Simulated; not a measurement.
Hf2CH2O2:
```xyz
7
Lattice="3.2629 0.0000 0.0000 -1.6315 2.8258 0.0000 0.0000 0.0000 40.0000" Properties=species:S:1:pos:R:3 pbc="T T F"
H      0.0000     1.8839    16.4872
O      0.0000     1.8839    17.4531
Hf     1.6315     0.9419    18.7937
C      0.0000     0.0000    20.0000
Hf     0.0000     1.8839    21.2063
O      1.6315     0.9419    22.5469
H      1.6315     0.9419    23.5128
```
The layer is periodic in x and y and isolated along z.

Relaxed with r²SCAN+D4. Special points in fractions of this cell's reciprocal vectors: Γ (0.000, 0.000, 0.000); M (0.500, 0.000, 0.000); K (0.333, 0.333, 0.000).

Q: List the band energies nearest the Fermi level at these points for DFT-r²SCAN+D4 with PAW potentials.

A: In eV from the Fermi level; about four levels below and three above (degenerate sets whole), none deeper than 8.9 eV; … stands for higher levels left out; points with the same levels are listed once.

```json
[
 {"k": "Γ", "below": "-3.27 -3.27 -0.30 -0.18", "above": "0.41 0.41 0.51"},
 {"k": "M", "below": "-5.28 -4.01 -3.45 -2.48", "above": "…"},
 {"k": "K", "below": "-7.21 -7.21 -4.95 -4.95 -3.98", "above": "0.99 1.33 1.33"}
]
```

Space group P-3m1 (M2XT2 MXene (fcc sites)-type). The layer was typed in or built on a layer type; whether it exists free-standing was not checked. Symmetry was held in the r²SCAN+D4 relaxation; whether a distortion lowers the energy is not shown. The run is not spin-polarised. Spin–orbit coupling is left out wherever it is not named.

Potentials: the later of the program's two PAW sets.
